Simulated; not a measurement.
A starting guess for Li$_{2}$O:

```
CELL_PARAMETERS angstrom
      0.00000     2.30500     2.30500
      2.30500     0.00000     2.30500
      2.30500     2.30500     0.00000
ATOMIC_POSITIONS crystal
  O  0.00000 0.00000 0.00000
  Li 0.25000 0.25000 0.25000
  Li 0.75000 0.75000 0.75000
```

Q: What pressure does PBE in a plane-wave PAW code find here?

A: 0.8 GPa.

Q: Cell and atoms are relaxed under the start's symmetry. What changes?

A: The volume grows by 1.0 % and the energy changes by 0 meV/atom; space group Fm-3m. Structure at the end of this first relaxation, on a coarse k-mesh:
```
CELL_PARAMETERS angstrom
      0.00000     2.31301     2.31301
      2.31301     0.00000     2.31301
      2.31301     2.31301     0.00000
ATOMIC_POSITIONS crystal
  O  0.00000 0.00000 0.00000
  Li 0.25000 0.25000 0.25000
  Li 0.75000 0.75000 0.75000
```

The cell was relaxed with PBE under the symmetry of its start.

Potentials: the later of the program's two PAW sets.
